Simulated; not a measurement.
# How far is this Y₃Al₂N₅ from the hull?

Level of theory: DFT PBE, scalar-relativistic, plane waves, PAW. Settings: cutoff 420 eV, Γ-centred meshes spaced at most about 0.3 Å⁻¹ (2π included), Gaussian smearing. No spin polarisation.

The zero of energy is the elements' standard structures at the same level (N₂ as a molecule); no fitted shifts are applied.

These are static total energies at zero pressure.

The competitors are the elements and 11 reference phases of this chemical system (from databases or known types, among them AlN, Y2Al, Y2AlN3, Y3Al, Y3Al2, Y5Al3, YAl, YAl2), relaxed at the same level; other known phases may be missing.

The candidate was reached from: Y and Al ordered on rock salt sites.

```
CELL_PARAMETERS angstrom
1.63948 0.94655 13.13303
-1.63948 0.94655 13.13303
0.00000 -1.89311 13.13303
ATOMIC_POSITIONS crystal
Y 0.00000 0.00000 0.00000
Y 0.20368 0.20368 0.20368
Y 0.79632 0.79632 0.79632
Al 0.39825 0.39825 0.39825
Al 0.60175 0.60175 0.60175
N 0.70311 0.70311 0.70311
N 0.29689 0.29689 0.29689
N 0.90671 0.90671 0.90671
N 0.50000 0.50000 0.50000
N 0.09329 0.09329 0.09329
```

Question: Is it stable, and against what?

Answer: Not stable. Its formation energy is -1.276 eV/atom. The lowest competing mixture at this composition is this:

```csv
phase,space group,source,share of atoms,ΔE_f (eV/atom)
AlN,P6_3mc (No. 186),COD,0.4000,-1.368
YN,Fm-3m (No. 225),textbook type,0.6000,-1.699
```

The mixture lies at -1.567 eV/atom, and the candidate lies 0.29 eV/atom above it. The candidate matches no cell in the subsets of the Crystallography Open Database and the Materials Project at hand. A phase this far over the hull is unlikely to be made.
